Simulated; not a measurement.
Here is the system:

HfO2:
Space group P4₂/nmc, origin choice 1 (No. 137); a = b = 3.567 Å, c = 5.166 Å, α = β = γ = 90.00°

```tsv
atom	site	symmetry	x	y	z
Hf	2a	-4m2	0.0000	0.0000	0.0000
O	4d	2mm.	0.0000	0.5000	0.2001
```

This is the PBEsol-relaxed structure.

### Question
All from DFT-PBEsol with PAW potentials, unless another level is named. Estimate the electronic dielectric constant ε∞ (DFPT).

### Answer
5.35 (xx = yy), 4.85 (zz).

### Question
Give the Born charges (a third of the trace).

### Answer
Hf +5.31, O -2.66 e.

Space group P4_2/nmc. This is a known high-temperature phase of the composition, computed here at zero pressure and temperature. The cell was relaxed with PBEsol under the symmetry of its start; its stability against distortions is not shown here. The run is not spin-polarised. Scalar-relativistic: spin–orbit coupling is off unless named, which matters more the heavier the elements.

Potentials: the later of the program's two PAW sets.
